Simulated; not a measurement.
# SeIO₃: settings compared

Run with:

```bash
dft run input.yaml --threads 1 --pin off --max-ram 2560MiB --backend cpu --events-out ev --progress --plain --runs-dir out
```

Input:

```yaml
crystal:
  lattice:
    - [4.486607, 0.0, 0.0]
    - [0.0, 4.486607, 0.0]
    - [0.0, 0.0, 4.486607]
  atoms:
    - { symbol: O, position: [0.515, 0.399, 0.016] }
    - { symbol: O, position: [0.016, 0.515, 0.399] }
    - { symbol: O, position: [0.399, 0.016, 0.515] }
    - { symbol: I, position: [0.0, 0.0, 0.0] }
    - { symbol: Se, position: [0.536, 0.536, 0.536] }
  symmetry: { tolerance: 0.0003 }
kpoints:
  mp_grid: { grid: [4, 4, 4], shift: [0, 0, 0] }
magnetization:
  spin_polarized: false
scf:
  occupations: { method: fermi_dirac, width: 0.0149 }
hamiltonian:
  pseudopotentials: { kind: paw }
  xc: r2scan
basis:
  ecutwfc: 500
output:
  forces: true
  stress: true
  eigenvalues: true
relax:
  max_steps: 40
  cell: {}
```

Origin of the cell: a known structure type with other elements, at an estimated volume, so it need not be a known compound.

Output of this run (shortened):

```
Pseudopotentials: kind: paw
Pseudopotential: O, paw, valence charge 6, recommended cutoff 500 eV (meta_gga), O.paw
Pseudopotential: I, paw, valence charge 17, recommended cutoff 500 eV (meta_gga), I.paw
Pseudopotential: Se, paw, valence charge 16, recommended cutoff 500 eV (meta_gga), Se.paw
Functional definition: r2SCAN
  exchange = r2scan_x(k0 = k0, k1 = k1, a1 = a1)
  correlation = r2scan_c
Crystal: 5 atoms, lattice volume = 90.314 Å³
Basis set: ecut = 500 eV, 2301 PW (Γ), exchange–correlation on 144×144×144 points (64 copies of the dense FFT grid, shifted against one another)
Bands: 31, of which v1, the nominal top of the filled ones, is band 26 counted from 1 (25 counted from 0)
Symmetry: 3 space group operations
[… 11 lines left out …]
Initial density: superposition of atomic densities (neutral atoms: chi_scale 0, normalization atom), corrected by the library's trained network
Functional: x = r2scan, c = r2scan; τ floored in thin density (d = 2e-4 eV/Å³)
SCF iter   1: F=—  HF=-14699.282799 eV  Δρ=1.10e-2  dr2=1.61e-1  dr2_τ=7.14e-2
SCF iter   2: F=—  HF=-14699.285649 eV  Δρ=6.21e-3  dr2=3.50e-2  dr2_τ=4.85e-3
SCF iter   3: F=—  HF=-14699.282467 eV  Δρ=3.37e-3  dr2=1.67e-2  dr2_τ=2.60e-4
SCF iter   4: F=—  HF=-14699.281162 eV  Δρ=1.89e-3  dr2=6.37e-3  dr2_τ=6.87e-5
SCF iter   5: F=—  HF=-14699.280317 eV  Δρ=5.81e-4  dr2=4.97e-4  dr2_τ=9.55e-6
SCF iter   6: F=—  HF=-14699.280209 eV  Δρ=1.34e-4  dr2=3.26e-5  dr2_τ=7.28e-7
SCF iter   7: F=—  HF=-14699.280212 eV  Δρ=5.08e-5  dr2=3.36e-6  dr2_τ=1.50e-7
SCF iter   8: F=-14699.280211 eV  HF=-14699.280211 eV  Δρ=1.23e-5  dr2=7.74e-8  dr2_τ=1.22e-8
relax step   1: F+E_penalty+E_count = -14699.280211 eV  Δ(F+E_penalty+E_count) = +0.000e0 eV  max|allowed force component| = 1.333e0 eV/Å  Δτ_max = 0.0000 Å  P = -17.760 GPa  Ω = 90.314 Å³  ( […]
relax step   2: F+E_penalty+E_count = -14700.901897 eV  Δ(F+E_penalty+E_count) = -1.622e0 eV  max|allowed force component| = 1.929e0 eV/Å  Δτ_max = 0.0913 Å  P = -11.902 GPa  Ω = 78.601 Å³  e […]
relax step   3: F+E_penalty+E_count = -14702.713432 eV  Δ(F+E_penalty+E_count) = -1.812e0 eV  max|allowed force component| = 1.753e0 eV/Å  Δτ_max = 0.1950 Å  P = +4.356 GPa  Ω = 69.541 Å³  en […]
relax step   4: F+E_penalty+E_count = -14702.640844 eV  Δ(F+E_penalty+E_count) = +7.259e-2 eV  max|allowed force component| = 3.619e0 eV/Å  Δτ_max = 0.1944 Å  P = +25.579 GPa  Ω = 68.515 Å³ […]
relax step   5: F+E_penalty+E_count = -14703.241641 eV  Δ(F+E_penalty+E_count) = -5.282e-1 eV  max|allowed force component| = 1.025e0 eV/Å  Δτ_max = 0.0935 Å  P = +3.543 GPa  Ω = 71.914 Å³  e […]
[… 24 lines left out …]
relax step  30: F+E_penalty+E_count = -14704.415365 eV  Δ(F+E_penalty+E_count) = +1.013e-4 eV  max|allowed force component| = 1.079e-2 eV/Å  Δτ_max = 0.0226 Å  P = -0.181 GPa  Ω = 88.524 Å³ […]
relax step  31: F+E_penalty+E_count = -14704.415595 eV  Δ(F+E_penalty+E_count) = -2.304e-4 eV  max|allowed force component| = 5.147e-3 eV/Å  Δτ_max = 0.0078 Å  P = +0.049 GPa  Ω = 88.470 Å³ […]
relax step  32: F+E_penalty+E_count = -14704.415579 eV  Δ(F+E_penalty+E_count) = +1.592e-5 eV  max|allowed force component| = 2.783e-2 eV/Å  Δτ_max = 0.0070 Å  P = +0.032 GPa  Ω = 88.571 Å³ […]
relax step  33: F+E_penalty+E_count = -14704.415668 eV  Δ(F+E_penalty+E_count) = -8.877e-5 eV  max|allowed force component| = 1.203e-3 eV/Å  Δτ_max = 0.0013 Å  P = +0.000 GPa  Ω = 88.461 Å³ […]
relax step  34: F+E_penalty+E_count = -14704.415866 eV  Δ(F+E_penalty+E_count) = -1.981e-4 eV  max|allowed force component| = 1.363e-3 eV/Å  Δτ_max = 0.0000 Å  P = -0.003 GPa  Ω = 88.461 Å³  stress off target by 3.14e-3 GPa […]
SCF 34 converged in 7 iterations: F = -14704.415866 eV  dr2 = 1.06e-11
basis re-selected at this cell: Δ(F+E_penalty+E_count) = -1.981e-4 eV, ΔP = -0.003 GPa vs the last step (what re-selecting the basis moved, of the pressure what is left beyond the Pulay corre […]
SCF converged after 7 iterations
Free energy (F): -14704.415866 eV
Harris-Foulkes:  -14704.415866 eV  (|F-HF|=1.82e-12)
Internal energy: -14704.411674 eV  (E = F + TS)
E sigma→0 (E₀):  -14704.413770 eV
Entropy (-TS):   -0.004192 eV (-0.838 meV/atom)
Fermi energy:    5.837029 eV
--- Per-component energies (eV) ---
  E_band       = -917.181296
  E_kinetic    = 827.218562
  E_local      = -5869.051339  (includes V_loc(G=0)·N_el)
  E_nonlocal   = -539.190149
  E_hartree    = 2758.497036
  E_xc         = -435.156448
  E_vxc        = -559.010250  (∫ρ·V_xc dr)
  E_paw        = -7241.818866  (= ΣΔE_a)
  E_vpaw       = -329.108563  (= ΣTr[D̂ρ^β])
  E_aug_tail   = 0.002588  (compensation charges beyond the density's cutoff)
  E_vtau       = 34.963790  (kinetic-family band-sum trace: ∫τ·v_τ [+ j·A + Jᵃ·Aᵃ] dr)
  E_ewald      = -4203.125517
  E_core_change = -1.787540  (= ΣΔE_core)
  E_smearing   = -0.004192  (= −TS)
  Σ components = -14704.415866   (vs F -14704.415866, Δ=0.00e0)
--- Forces (eV/Å), atoms counted from 1 ---
  atom   1  O      0.001251     0.000554    -0.001364
  atom   2  O     -0.001364     0.001251     0.000554
  atom   3  O      0.000554    -0.001364     0.001251
  atom   4  I      0.000283     0.000283     0.000283
  atom   5  Se    -0.000724    -0.000724    -0.000724
  max |Σ_I F_I| component: 4.68e-7 eV/Å
--- Stress (GPa, compression-positive) ---
       -0.002814       0.000330       0.000330
        0.000330      -0.002814       0.000330
        0.000330       0.000330      -0.002814
  P = ⅓ Tr σ = -0.0028 GPa (-0.028 kbar)
--- Relaxed structure (31 steps of the walk, 29 accepted, 3 SCFs on fresh bases) ---
  F+E_penalty+E_count = -14704.415866 eV   max|allowed force component| = 1.363e-3 eV/Å   (the final SCF, on the basis selected at the relaxed cell)
  cell:  # Å, volume = 88.4611 Å³
    - [4.596062, 0.844304, 0.844304]
    - [0.844304, 4.596062, 0.844304]
    - [0.844304, 0.844304, 4.596062]
  atoms:
    - { symbol: O, position: [0.447383, 0.508734, -0.035461] }
    - { symbol: O, position: [-0.035461, 0.447383, 0.508734] }
    - { symbol: O, position: [0.508734, -0.035461, 0.447383] }
    - { symbol: I, position: [-0.017694, -0.017694, -0.017694] }
    - { symbol: Se, position: [0.563039, 0.563039, 0.563039] }
```

The same input was run again with these changes:

1. `scf.occupations.width` 0.0149 → default; `scf.occupations.method` fermi_dirac → tetrahedron
2. `kpoints.mp_grid.grid` [4, 4, 4] → [1, 1, 1]; `accuracy` default → medium
3. `kpoints.mp_grid.shift` [0, 0, 0] → [0.5, 0.5, 0.5]
4. `crystal.symmetry` { tolerance: 0.0003 } → { detect: false }; `hamiltonian.xc` r2scan → pbe

```
 run          end  SCF iterations  volume (Å³/atom)  max force component (eV/Å)  moment (μB)  ΔE(σ→0) (meV/atom)
base    converged             265             17.69                       0.001            –                   0
   1    converged             356             17.65                       0.007            –               -1.66
   2    converged             165             13.76                       0.002            –             -293.01
   3    converged             225             17.66                       0.007            –               -0.25
   4  cut by time             318                 –                           –            –                   –
```

Energies are compared only where functional, datasets, charge and starting cell are the same.

Run 2 relaxed to another structure than the base run, so its differences aren't those of the setting alone.

Not properties of the system: run 2 (too coarse or loose: `kpoints.mp_grid.grid` = [1, 1, 1]).

Caveats of the base run: no moments, though an odd count or open d shells may carry them; no spin-orbit coupling, though heavy elements are present; the k mesh is coarse if the cell is a metal; the relaxation held the start's symmetry, so the end may be a saddle point.

Run 1: forces and stress under tetrahedra may miss the slope of the energy.

The base run took 7.8 min on 1 thread of Arm Neoverse V1, on a shared host, peak memory 0.57 GiB, from the program's own first density.
